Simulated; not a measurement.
Convex hull of Cu–F

These are results of DFT PBE, scalar-relativistic, plane waves, PAW, not measurements. All cells share a 420 eV cutoff and Γ-centred k meshes spaced at most about 0.3 Å⁻¹ (about 0.25 or finer for metals, 2π included). Spin is collinear in cells that carry moments; the others ran without spin or lost their moments.

Energies over the elements count from the elements' standard structures at the same level (F₂ as a molecule), with no fitted energy shifts.

All energies are static (0 K, no zero-point motion). No dispersion correction is applied, so the spacing and binding between layers, chains or molecules are poorly described (CuF2 P2_1/c). Kohn–Sham gaps at this level usually fall short of measured ones. The zero gap of CuF P6_3mc may come from the functional, which often closes small gaps. In Cu3F2 P-3m1 an odd number of electrons in the primitive cell allows no gap without spin; a larger cell or a magnetic state could open one. A magnetic state wasn't ruled out in cells without spin, among them Cu3F Pm-3m, Cu3F2 P-3m1. No Hubbard U is applied to the 3d shell of Cu. Another magnetic order may lie lower.

Database cells and invented structures were relaxed alike (other known phases may be missing); the table has the lowest at each composition. The Crystallography Open Database lists cells of CuF in space groups or compositions that no row was matched to. With those missing, distances from the hull are lower bounds, and a phase on this hull needn't be on the true one.

```
phase  lowest structure                          reached from  V (Å³/atom)  ΔE_f (eV/atom)  above hull (eV/atom, at least)  gap on mesh (eV)  sum of site moments (μB/atom)
 Cu3F   Pm-3m (No. 221)                anti-ReO3 type (Pm-3m)         18.8           0.498                           1.065              0.00                              -
Cu3F2   P-3m1 (No. 164)  anti-A-type sesquioxide type (P-3m1)         11.2          -0.675                           0.232              0.00                              -
  CuF  P6_3mc (No. 186)                wurtzite type (P6_3mc)         12.1          -0.885                           0.249              0.00                              -
Cu2F3   Pn-3m (No. 224)                    Mg3P2 type (Pn-3m)         12.5          -1.148                           0.213              0.00                           0.20
 CuF2   P2_1/c (No. 14)              a Materials Project cell         12.5          -1.512                           0.000              0.53                           0.00
 CuF3  P4/mmm (No. 123)                   Cu3Pd type (P4/mmm)          9.9          -0.422                           0.712              0.00                           0.51
```

On the hull of the phases computed: CuF2.

Cu2F3 in this cell would release 213 meV/atom by parting into 10.0 % Cu + 90.0 % CuF2 (shares of atoms). Cu3F2 in this cell would release 232 meV/atom by parting into 40.0 % Cu + 60.0 % CuF2 (shares of atoms). CuF in this cell would release 249 meV/atom by parting into 25.0 % Cu + 75.0 % CuF2 (shares of atoms). Some types were kept out of the candidates beforehand, so the set may lack a known form.
